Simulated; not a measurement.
In the unnamed program at the LDA level (PAW), Mo2N in the anti-anatase structure (I4_1/amd) relaxes to a = 4.191 Å, c = 7.907 Å. N has 6 nearest neighbours from 2.06 Å (octahedral). Its formation energy from the elements is -0.53 eV/atom, with no fitted shifts.

Electronic character: metallic (no gap).

The bulk modulus is 327 GPa. The highest mode at Γ lies at 19.60 THz.

The workflow started from a Materials Project entry (that database holds measured and hypothetical structures alike); the Crystallography Open Database files this formula in space group No. 141, but the cells were not matched. Its standing as an ambient phase is unchecked. Symmetry was held in the LDA relaxation; of distortions, only those at the zone centre were tested, and some modes there are weakly imaginary. The run is not spin-polarised. As this level gives no gap, phonon frequencies hold no LO–TO term and depend on the k-mesh and smearing (Fermi–Dirac, 0.1 eV here). The references are the lowest solids computed at this level, not always the standard phases (solids in place of the gases). Scalar-relativistic: spin–orbit coupling is off unless named, which matters more the heavier the elements.

Potentials: the earlier of the program's two PAW sets. The files were generated under PBE; for other functionals the program regenerates the frozen cores, and for LDA and PBEsol the local potential too.
